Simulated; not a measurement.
MoSe2 (2H-MoS2 type, space group P6_3/mmc)

```yaml
crystal:
  lattice:
    - [3.27700, 0.00000, 0.00000]
    - [-1.63850, 2.83796, 0.00000]
    - [0.00000, 0.00000, 12.73102]
  atoms:
    - { symbol: Mo, position: [0.33333, 0.66667, 0.25000] }
    - { symbol: Mo, position: [0.66667, 0.33333, 0.75000] }
    - { symbol: Se, position: [0.33333, 0.66667, 0.61852] }
    - { symbol: Se, position: [0.66667, 0.33333, 0.11852] }
    - { symbol: Se, position: [0.66667, 0.33333, 0.38148] }
    - { symbol: Se, position: [0.33333, 0.66667, 0.88148] }
```

In this cell atom 1 (Mo, nearest neighbour Se at 2.526 Å; its periodic images, 3.3 Å or more away, move with it) is moved by u·(1.000, 0.000, 0.000) + v·(0.000, 0.000, 1.000); the rest is frozen.

Calculation: PBE-D3(BJ) (plane waves to 420 eV, PAW, scalar-relativistic). k mesh 9×9×2 (Γ-centred), Fermi-Dirac smearing 0.05 eV. E stands for the smeared free energy. Points where atoms come too close for the PAW data are left out (x in tables, blank in figures). As the smearing reaches across the gap at some points, energies and forces of such displacements shift with the k mesh and the smearing. MoSe2 is run without spin polarisation. MoSe2 was relaxed with its symmetry unable to fall. The PAW data are the program's earlier set. The last digit holds for this mesh only.

Changes of ΔE (meV/cell) from the point u = 0.000 Å, v = 0.000 Å when one coordinate moves alone (two changes are said to add if the coupling is within 5 % of the smaller one, nearly so within 20 %):

| point | change |
|---|---|
| u = 0.000 Å, v = -0.380 Å | 1805.1 |
| u = 0.000 Å, v = -0.190 Å | 478.9 |
| u = -0.380 Å, v = 0.000 Å | 1201.6 |
| u = -0.190 Å, v = 0.000 Å | 313.3 |
| u = 0.190 Å, v = 0.000 Å | 313.3 |
| u = 0.380 Å, v = 0.000 Å | 1201.6 |
| u = 0.000 Å, v = 0.190 Å | 478.9 |
| u = 0.000 Å, v = 0.380 Å | 1805.1 |

Q: Do the two effects add at u = -0.190 Å, v = 0.190 Å? Give the computed change.

A: The sum of the single changes is 313.3 + (478.9) = 792.2; the calculation gives 812.2, so the coupling contributes 20.0 (under 20 % of the smaller single change, nearly additive).

Q: Do the two effects add at u = 0.380 Å, v = -0.190 Å? Give the computed change.

A: The sum of the single changes is 1201.6 + (478.9) = 1680.5; the calculation gives 1761.7, so the coupling contributes 81.2 (under 20 % of the smaller single change, nearly additive).

Q: Do the two effects add at u = 0.190 Å, v = -0.380 Å? Give the computed change.

A: The sum of the single changes is 313.3 + (1805.1) = 2118.4; the calculation gives 2209.6, so the coupling contributes 91.2 (over 20 % of the smaller single change, not additive).

(For displaced atoms, the force is minus the slope of the energy, and its curvature is a force constant, which sets phonon frequencies.)
